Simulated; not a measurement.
AlN (rock salt, Fm-3m), PBE in a plane-wave PAW code, all energies at zero smearing, with the estimated change up to a 700 eV cutoff added, with one set of potentials and settings (totals compare only within such a set). Cell of 2 atoms (1 Al, 1 N): -923.923 eV.

| element | reference phase | E (eV/atom) |
|---|---|---|
| Al | Fm-3m, 1 atoms in the cell | -537.5055 |
| N | Pa-3, 8 atoms in the cell | -384.0342 |

Formation energy per atom, worked out: (-923.923 − 1×(-537.5055) − 1×(-384.0342))/2 = -1.192 eV/atom (-115 kJ per mol of atoms), at 0 K, without zero-point energy or fitted corrections.

This is a known high-pressure phase of the composition, computed here at zero pressure and temperature. Symmetry was held in the PBE relaxation; whether a distortion lowers the energy is not shown. The references are the lowest solids computed at this level, not always the standard phases (solids in place of the gases).

Potentials: the earlier of the program's two PAW sets.
